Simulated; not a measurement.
LiBr (rock salt, Fm-3m) under volume change, PBEsol (plane waves, PAW), scaled uniformly.

| V (Å³/atom) | E − E(relaxed) (meV/atom) | P (GPa) | gap on the k-mesh (eV) |
|---|---|---|---|
| 18.021 | 17.1 | 3.35 | 5.46 |
| 18.615 | 7.2 | 2.04 | 5.29 |
| 19.209 | 1.7 | 0.94 | 5.13 |
| 19.803 | 0.0 | 0.00 | 4.98 |
| 20.398 | ? | ? | ? |
| 20.992 | 5.8 | -1.48 | 4.73 |
| 21.586 | ? | ? | ? |

Q: What belongs in the gaps?

A: 
- 21.586, E − E(relaxed) (meV/atom): 12.4
- 21.586, P (GPa): -2.05
- 21.586, gap on the k-mesh (eV): 4.62
- 20.398, E − E(relaxed) (meV/atom): 1.5
- 20.398, P (GPa): -0.80
- 20.398, gap on the k-mesh (eV): 4.85

Q: What does a third-order Birch–Murnaghan fit give for V₀, B₀ and B′?

A: V₀ = 19.80 Å³/atom, B₀ = 28.8 GPa, B′ = 4.4.

Q: How does the gap respond to pressure near equilibrium?

A: dE_g/d ln V ≈ -4.6 eV, so dE_g/dP = −(dE_g/d ln V)/B₀ ≈ 160 meV/GPa (for the gap sampled on this mesh).

The cell was relaxed with PBEsol under the symmetry of its start. Spin–orbit coupling is left out wherever it is not named.

Potentials: the later of the program's two PAW sets.
